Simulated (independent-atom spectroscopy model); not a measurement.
Calculated for a thin film: kinematic factor at the mean atomic weight, Rutherford cross section in the laboratory frame with L'Ecuyer screening, area = atoms × cross section. Energy loss, isotope splitting and nuclear resonances are left out, resolution is ideal, and atoms about as light as the ion give no peak. Conditions: 2 MeV ⁴He ions, scattering angle 120°.

Task: Which composition gives this spectrum?

```
energy (keV)  relative intensity
         269                0.43
         704                 1.2
         927                16.2
        1354                 8.6
        1812               100.0
```

In this model the signal per atom, relative to the largest, is 0.00217 for the peak at 269, 0.0122 for the peak at 704, 0.0231 for the peak at 927, 0.0856 for the peak at 1354, 1.00 for the peak at 1812.

A. Li₂Sb₂PC₃O₇
B. Li₂Sb₂PCO₈
C. Li₂SbPCO₇
D. Li₂Sb₂P₂CO₈

Result: C. Assignments: 269 Li, 704 C, 927 O, 1354 P, 1812 Sb. Intensity over signal per atom gives Li 0.43/0.00217 ≈ 200, C 1.2/0.0122 ≈ 100, O 16.2/0.0231 ≈ 700, P 8.6/0.0856 ≈ 100, Sb 100.0/1.00 ≈ 100, in the ratio 2 : 1 : 7 : 1 : 1.
